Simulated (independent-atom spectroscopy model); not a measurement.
# X-ray reflectivity of SiC / TiN / SrTiO₃

Calculated: specular X-ray reflectivity by Parratt recursion with Névot-Croce roughness and Henke factors; no beam divergence or background; θ is the grazing angle of incidence, not 2θ. Photon energy 8047.8 eV; layers from the top.

| layer | density (g/cm³) | thickness (nm) | roughness of its top (nm) |
| --- | --- | --- | --- |
| SiC | 3.16 | 2.34 | 0.27 |
| TiN | 4.7 | 8.42 | 0.78 |
| SrTiO₃ | 5.12 | substrate | 0.41 |

(θ (°), log₁₀ R): (0.100, -0.01), (0.150, -0.02), (0.200, -0.03), (0.250, -0.06), (0.300, -0.16), (0.350, -1.05), (0.400, -1.46), (0.450, -1.73), (0.500, -1.98), (0.550, -2.25), (0.600, -2.55), (0.650, -2.83), (0.700, -3.05), (0.750, -3.20), (0.800, -3.30), (0.850, -3.41), (0.900, -3.55), (0.950, -3.72), (1.000, -3.89), (1.050, -4.00), (1.100, -4.03), (1.150, -4.02), (1.200, -4.02), (1.250, -4.06), (1.300, -4.14), (1.350, -4.23), (1.400, -4.32), (1.450, -4.38), (1.500, -4.40), (1.550, -4.41), (1.600, -4.44), (1.650, -4.49), (1.700, -4.56), (1.750, -4.65), (1.800, -4.75), (1.850, -4.82), (1.900, -4.87), (1.950, -4.90), (2.000, -4.93), (2.050, -4.98), (2.100, -5.05), (2.150, -5.14), (2.200, -5.23), (2.250, -5.30), (2.300, -5.35), (2.350, -5.38), (2.400, -5.41), (2.450, -5.45), (2.500, -5.51), (2.550, -5.58), (2.600, -5.66), (2.650, -5.73), (2.700, -5.77), (2.750, -5.80), (2.800, -5.82), (2.850, -5.86), (2.900, -5.91), (2.950, -5.97), (3.000, -6.04), (3.050, -6.11)

The reflectivity stays below one half from 0.35° on. Away from its ends the grid shows no minima deeper than 0.02 in log₁₀ R, and log₁₀ R is -6.1 at 3.05°.
